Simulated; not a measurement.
**Question.** LiHg (CsCl type, space group No. 221) is relaxed with r²SCAN in a plane-wave PAW code. What lattice parameters of the conventional cell result?

**Answer.** a = 3.295 Å.

Space group Pm-3m (CsCl type). The workflow started from a Materials Project entry (that database holds measured and hypothetical structures alike); the Crystallography Open Database files this formula in space group No. 221, but the cells were not matched. Its standing as an ambient phase is unchecked. The cell was relaxed with r²SCAN under the symmetry of its start; its stability against distortions is not shown here. Scalar-relativistic: spin–orbit coupling is off unless named, which matters more the heavier the elements.

Potentials: the later of the program's two PAW sets.
